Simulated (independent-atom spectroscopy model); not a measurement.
## X-ray reflectivity of WS₂ / BaTiO₃ / BN / B₄C / Si

Calculated: specular X-ray reflectivity by Parratt recursion with Névot-Croce roughness and Henke factors; no beam divergence or background; θ is the grazing angle of incidence, not 2θ. Photon energy 8047.8 eV; layers from the top.

```tsv
layer	density (g/cm³)	thickness (nm)	roughness of its top (nm)
WS₂	7.13	6.67	0.93
BaTiO₃	5.59	3.32	0.91
BN	1.87	48.8	0.62
B₄C	2.32	3.16	0.47
Si	2.33	substrate	0.78
```

(θ (°), log₁₀ R): (0.070, -0.01), (0.090, -0.02), (0.110, -0.02), (0.130, -0.03), (0.150, -0.03), (0.170, -0.04), (0.190, -0.05), (0.210, -0.05), (0.230, -0.14), (0.250, -0.11), (0.270, -0.17), (0.290, -0.20), (0.310, -0.24), (0.330, -0.33), (0.350, -0.39), (0.370, -0.46), (0.390, -0.59), (0.410, -0.73), (0.430, -0.84), (0.450, -1.02), (0.470, -1.26), (0.490, -1.44), (0.510, -1.66), (0.530, -2.02), (0.550, -2.33), (0.570, -2.50), (0.590, -2.75), (0.610, -2.68), (0.630, -2.49), (0.650, -2.46), (0.670, -2.45), (0.690, -2.38), (0.710, -2.37), (0.730, -2.44), (0.750, -2.51), (0.770, -2.55), (0.790, -2.63), (0.810, -2.79), (0.830, -2.95), (0.850, -3.07), (0.870, -3.26), (0.890, -3.60), (0.910, -3.94), (0.930, -4.07), (0.950, -4.36), (0.970, -4.27), (0.990, -3.86), (1.010, -3.75), (1.030, -3.74), (1.050, -3.60), (1.070, -3.48), (1.090, -3.51), (1.110, -3.59), (1.130, -3.55), (1.150, -3.53), (1.170, -3.64), (1.190, -3.80), (1.210, -3.82), (1.230, -3.86), (1.250, -4.06)

The reflectivity stays below one half from 0.33° on. Away from its ends the grid shows 4 minima deeper than 0.02 in log₁₀ R, and log₁₀ R is -4.1 at 1.25°. Above the critical angle this step would barely resolve the fastest fringes.
